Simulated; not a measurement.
GaSb:
```yaml
crystal:
  lattice:
    - [2.01362, 1.16257, 3.28846]
    - [-2.01362, 1.16257, 3.28846]
    - [0.00000, -2.32513, 3.28846]
  atoms:
    - { symbol: Ga, position: [0.25003, 0.25003, 0.25003] }
    - { symbol: Sb, position: [0.74997, 0.74997, 0.74997] }
```

Relaxed with PBEsol. Special points in fractions of this cell's reciprocal vectors: Γ (0.000, 0.000, 0.000); T (0.500, 0.500, 0.500); H2 (0.750, 0.250, 0.500); H0 (0.500, -0.250, 0.250); L (0.500, 0.000, 0.000); S0 (0.375, -0.375, 0.000); S2 (0.625, 0.000, 0.375); F (0.500, 0.000, 0.500).

Q: List the band energies nearest the Fermi level at these points for plane-wave PAW PBEsol.

A: In eV from the Fermi level; about four levels below and three above (degenerate sets whole), none deeper than 8.9 eV; points with the same levels are listed once.

```json
[
 {"k": "Γ", "below": "–", "above": "0.14 0.14 0.14 0.14"},
 {"k": "T", "below": "-7.61", "above": "0.48 0.48 2.16 2.16"},
 {"k": "H2", "below": "-8.63 -5.95 -4.27 -4.27", "above": "2.26 3.37 6.76 6.76"},
 {"k": "S0", "below": "-6.15 -4.79 -1.84 -0.73", "above": "5.34 6.34 7.40"},
 {"k": "F", "below": "-5.35 -3.94 -2.51 -2.51", "above": "2.90 9.17 9.17"}
]
```

Space group Fm-3m (rock salt). A made-up cell: these elements were put on the sites of a structure type; neither database checked (COD, Materials Project) lists it. It is not the phase usual at ambient conditions (space group No. 216). Symmetry was held in the PBEsol relaxation; of distortions, only those at the zone centre were tested. Point labels and valley counts follow the cell and symmetry of the run, lower than the named group. Scalar-relativistic: spin–orbit coupling is off unless named, which matters more the heavier the elements.

Potentials: the later of the program's two PAW sets.
